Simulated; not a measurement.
AlN:
Space group Fm-3m (No. 225); a = b = c = 4.0453 Å, α = β = γ = 90.00°

```tsv
atom	site	symmetry	x	y	z
Al	4b	m-3m	0.5000	0.5000	0.5000
N	4a	m-3m	0.0000	0.0000	0.0000
```
(The calculation used a cell of 2 atoms; values per cell refer to that cell.)

Relaxed with PBEsol.

Task: Give the optical modes at the zone centre with their infrared and Raman activity from DFPT, plane-wave PAW PBEsol.

Result: Transverse frequencies, without the LO–TO term; a row sums one degenerate level.

```json
[
 {"ω (cm⁻¹)": "463", "degeneracy": "3", "IR ((D/Å)²/amu)": "66.19", "Raman (Å⁴/amu)": "0", "activity": "IR", "symmetry": "T1u"}
]
```

Task: How high does the top mode go among those that the LO–TO term moves?

Result: 874 cm⁻¹ for q along x.

This is a known high-pressure phase of the composition, computed here at zero pressure and temperature. Symmetry was held in the PBEsol relaxation; phonons on a q-mesh show no instability.

Potentials: the later of the program's two PAW sets.
